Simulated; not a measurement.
FeBiO3 in space group R3c (No. 161; Fe on 6a, Bi on 6a, O on 18b) at seven volumes, DFT-r²SCAN with PAW potentials, shape and atoms relaxed at each. One row is withheld.

```csv
V (Å³/atom),P (GPa),gap on the k-mesh (eV)
11.335,?,?
11.709,8.11,1.80
12.082,3.58,1.88
12.456,-0.01,1.94
12.830,-2.71,1.99
13.203,-4.64,1.99
13.577,-5.96,1.97
```

Task: Fit the shown pressures and predict the withheld one.

Result: P = (3/2)B₀(x^(7/2) − x^(5/2))[1 + (3/4)(B′ − 4)(x − 1)] with x = (V₀/V)^(2/3). Least squares on the six rows gives V₀ = 12.454 Å³/atom, B₀ = 102 GPa, B′ = 8.57. At V = 11.335, x = 1.0648 and P = 14.17 GPa. The run itself gave 13.67 GPa.

Task: Do the same for the gap.

Result: A parabola in y = ln(V/V₀) gives E_g = 1.95 + (1.6)y + (-14)y² eV; at y = -0.0941 that is 1.67 eV. The run gave 1.68 eV.

The cell was relaxed with r²SCAN under the symmetry of its start, as lowered by the spin order. The final state is antiferromagnetic, chosen from 4 collinear starts compared on coarse meshes (ties went to the first, and starts can fall back to one state), not a proven ground state. Textbook magnetic order: antiferromagnetic. Other orbital occupations within this spin state were not tried. No Hubbard U is applied. Scalar-relativistic: spin–orbit coupling is off unless named, which matters more the heavier the elements.

Potentials: the earlier of the program's two PAW sets. The files were generated under PBE; for other functionals the program regenerates the frozen cores, and for LDA and PBEsol the local potential too.
